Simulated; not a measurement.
**LaCuIr₄ and its competing phases**

The calculation used an electronic-structure code, DFT PBE, scalar-relativistic, plane waves, PAW. All cells share a 420 eV cutoff and Γ-centred k meshes spaced at most about 0.3 Å⁻¹ (about 0.25 or finer for metals, 2π included). No spin polarisation.

The zero of energy is the elements' standard structures at the same level; no fitted shifts are applied.

Temperature and zero-point effects are left out. Spin–orbit coupling, which can matter for Ir, is left out.

The competitors are the elements and 12 reference phases of this chemical system (from databases or known types, among them La3Ir, La3Ir2, La5Ir2, La5Ir3, La7Ir3, LaCu, LaCu13, LaCu2), relaxed at the same level; some compounds that the Crystallography Open Database lists (LaCu4) aren't among them, so the margin is a lower bound.

The candidate was reached from: YMnNi4 type (F-43m).

```cif
data_structure
_symmetry_space_group_name_H-M 'P 1'
_symmetry_Int_Tables_number 1
_cell_length_a 5.3253
_cell_length_b 5.3253
_cell_length_c 5.3253
_cell_angle_alpha 60.000
_cell_angle_beta 60.000
_cell_angle_gamma 60.000
_cell_volume 106.78
loop_
_atom_site_label
_atom_site_type_symbol
_atom_site_fract_x
_atom_site_fract_y
_atom_site_fract_z
_atom_site_occupancy
La1 La 0.00000 0.00000 0.00000 1
Cu1 Cu 0.25000 0.25000 0.25000 1
Ir1 Ir 0.62453 0.62453 0.12640 1
Ir2 Ir 0.62453 0.12640 0.62453 1
Ir3 Ir 0.12640 0.62453 0.62453 1
Ir4 Ir 0.62453 0.62453 0.62453 1
```

Question: Where does it stand against these competitors?

Answer: Not stable. Its formation energy is -0.107 eV/atom. The lowest competing mixture at this composition is this:

```json
{"phase": "Cu", "space group": "-", "source": "element", "share of atoms": "0.1667", "ΔE_f (eV/atom)": "-0.0001"}
{"phase": "Ir", "space group": "-", "source": "element", "share of atoms": "0.3333", "ΔE_f (eV/atom)": "0.000"}
{"phase": "LaIr2", "space group": "Fd-3m (No. 227)", "source": "Materials Project", "share of atoms": "0.5000", "ΔE_f (eV/atom)": "-0.704"}
```

The lowest database cell of Cu (-0.0001) lies slightly below the reference, hence the non-zero entry.

The mixture lies at -0.352 eV/atom, and the candidate lies at least 0.24 eV/atom above it. The candidate matches no cell in the subsets of the Crystallography Open Database and the Materials Project at hand. The margin is far too high for a likely synthesis.
